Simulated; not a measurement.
**Question.** NaMgF$_{3}$ (cubic perovskite, Pm-3m) is relaxed with plane-wave PAW PBE. What lattice parameters of the conventional cell result?

**Answer.** a = 3.955 Å.

**Question.** Is it a metal or does it have a gap at this level?

**Answer.** A gap of 5.92 eV, indirect.

The first step of the workflow began from a Materials Project structure, measured or hypothetical; the Crystallography Open Database copy checked does not list it. COD files the formula under space group No. 62, so this cell is another polymorph or a model. Whether it is the stable phase at ambient conditions was not checked. The PBE relaxation kept the symmetry of its start; whether a distortion lowers the energy is not shown.

Potentials: the later of the program's two PAW sets.
